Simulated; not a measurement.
The relaxed structure here is a generated cell of Co: the first start was made by placing the elements on the sites of a structure type, and the end was not matched to a known phase here, so it may be hypothetical. Known forms of Co include space group No. 194.

A relaxed structure of Co. Computed with r2SCAN (plane waves to 500 eV, PAW, scalar-relativistic).

```xyz
2
Lattice="0.0000 2.5172 2.5172 2.5172 0.0000 2.5172 2.5172 2.5172 0.0000" Properties=species:S:1:pos:R:3 pbc="T T T"
Co     3.7758     3.7758     3.7758
Co     2.5172     2.5172     2.5172
```

Question: Determine the symmetry and give the standard cell with its independent sites.

Answer: Space group Fd-3m, origin choice 1 (No. 227); a = 5.0344 Å, b = 5.0344 Å, c = 5.0344 Å, α = 90.00°, β = 90.00°, γ = 90.00°

```json
[
 {"atom": "Co", "site": "8a", "symmetry": "-43m", "x": "0.0000", "y": "0.0000", "z": "0.0000"}
]
```

This is the diamond type.

Question: Give the shortest distances between elements (the closest pairs, up to four, under 3.6 Å).

Answer: Co–Co 2.18 Å.

- Volume per atom: 15.95 Å³
- Band gap: no gap (metallic)
- Density of states at the Fermi level: about 0.83 states/eV/atom (0.05 eV Fermi–Dirac broadening, 16×16×16 k-mesh)
- Magnetic moment: net 1.83 μB/atom, ferromagnetic

Spin state reached: ferromagnetic (net 1.83 μB/atom), from parallel starting moments; other spin orders were not run from this start. r2SCAN tends to overstate moments in metals.

The run could not lose the symmetry of its start: the end is stationary, and may be a saddle point rather than a minimum.

All atoms sit on sites fixed by symmetry, so only the cell could relax.
